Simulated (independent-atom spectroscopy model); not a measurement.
X-ray reflectivity of InSb / NiO / HfN / SiO₂

Simulated: specular X-ray reflectivity by Parratt recursion with Névot-Croce roughness and Henke factors; no beam divergence or background; θ is the grazing angle of incidence, not 2θ. Photon energy 8047.8 eV; layers from the top.

| layer | density (g/cm³) | thickness (nm) | roughness of its top (nm) |
| --- | --- | --- | --- |
| InSb | 5.29 | 3.74 | 0.57 |
| NiO | 6.14 | 4.86 | 0.11 |
| HfN | 13.7 | 3.72 | 0.95 |
| SiO₂ | 2.2 | substrate | 0.63 |

(θ (°), log₁₀ R): (0.100, -0.02), (0.150, -0.04), (0.200, -0.06), (0.250, -0.09), (0.300, -0.13), (0.350, -0.23), (0.400, -0.44), (0.450, -0.85), (0.500, -1.18), (0.550, -1.16), (0.600, -1.17), (0.650, -1.31), (0.700, -1.58), (0.750, -1.98), (0.800, -2.39), (0.850, -2.42), (0.900, -2.32), (0.950, -2.33), (1.000, -2.48), (1.050, -2.81), (1.100, -3.42), (1.150, -5.47), (1.200, -3.87), (1.250, -3.45), (1.300, -3.38), (1.350, -3.52), (1.400, -3.85), (1.450, -4.47), (1.500, -4.95), (1.550, -4.42), (1.600, -4.19), (1.650, -4.19), (1.700, -4.37), (1.750, -4.71), (1.800, -5.07), (1.850, -4.96), (1.900, -4.73), (1.950, -4.65), (2.000, -4.72), (2.050, -4.95), (2.100, -5.41), (2.150, -6.25), (2.200, -5.91), (2.250, -5.43), (2.300, -5.24), (2.350, -5.23), (2.400, -5.33), (2.450, -5.55), (2.500, -5.90), (2.550, -6.39)

The reflectivity stays below one half from 0.4° on. Away from its ends the grid shows 6 minima deeper than 0.02 in log₁₀ R, and log₁₀ R is -6.4 at 2.55°.
